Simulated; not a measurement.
ZnCdO2 as one 4-atom ordering (R3m) on the zincblende lattice, relaxed with r2SCAN, was run in a plane-wave code under altered settings. All numbers are computed, without spin polarisation but where a row says otherwise.

```xyz
4
Lattice="1.6816 0.9708 5.6709 -1.6816 0.9708 5.6709 0.0000 -1.9417 5.6709" Properties=species:S:1:pos:R:3 pbc="T T T"
Zn    1.6816    0.9708    5.6618
Cd    0.0000    0.0000    8.4515
O     0.0000    0.0000    6.2599
O     0.0000    0.0000   15.0699
```

The base run's other keys:
```yaml
kpoints:
  mp_grid: { grid: [4, 4, 4] }
hamiltonian:
  xc: hse06
scf:
  occupations: { method: fermi_dirac, width: 0.02 }
  n_extra_bands: 5
```

It takes 23 iterations with 1093 plane waves at 420 eV and 13 k points, and leaves a mean stress of +0.80 GPa. The gap over this mesh is 1.425 eV.

Outcomes, with energy and stress as changes against the base:
```csv
setting,outcome,ΔF (meV/atom),Δ mean stress (GPa),gap on the mesh (eV),iterations
"PBE hybrid, exx coeff 0.1, omega 0.2078 1/Å",converged,–,+2.3,0.539,21
scf.exx.ecutfock_ratio: 1,converged,+42,0.0,1.422,25
"kpoints.mp_grid.grid: [0, 4, 4]",refused,–,–,–,–
scf.mixing.preconditioner: resta,converged,0.0,0.0,1.425,25
```
A dash marks a value that wasn't obtained or can't be compared. Stress is positive in compression.

- PBE hybrid, exx coeff 0.1, omega 0.2078 1/Å. That is 10 % exact exchange, screened with ω = 0.2078 1/Å, against HSE06's 25 % screened at 0.208 1/Å. The mean stress moves by +2.3 GPa and the gap on the mesh by -0.887 eV (to 0.539). Totals of different functionals aren't comparable.
- scf.exx.ecutfock_ratio: 1. The free energy moves by +42 meV an atom, the mean stress by 0.0 GPa and the gap on the mesh by -0.004 eV (to 1.422). 
- kpoints.mp_grid.grid: [0, 4, 4]. The program doesn't start. Error: invalid value for `kpoints.mp_grid.grid`: each dimension must be in 1..=255

Within 1 meV an atom, 0.1 GPa and 0.005 eV of the base stay: scf.mixing.preconditioner: resta.

The runs are scalar-relativistic, without spin-orbit coupling.

The program warns that its thresholds are loose for a hybrid's stress.

The meshes of the hybrids are coarse, so their gaps aren't converged to the digits shown.

Cost: 4 of the runs behind this (inputs of 4 atoms) took 13 to 18 s of wall time each, on 4 threads (processor not recorded). For example: HSE06 single point, 14 s. Launch command: `dft run input.yaml --threads 4 --pin off --max-ram 3686MiB --backend cpu --events-out ev --progress --plain --runs-dir out`. The program was a development build.
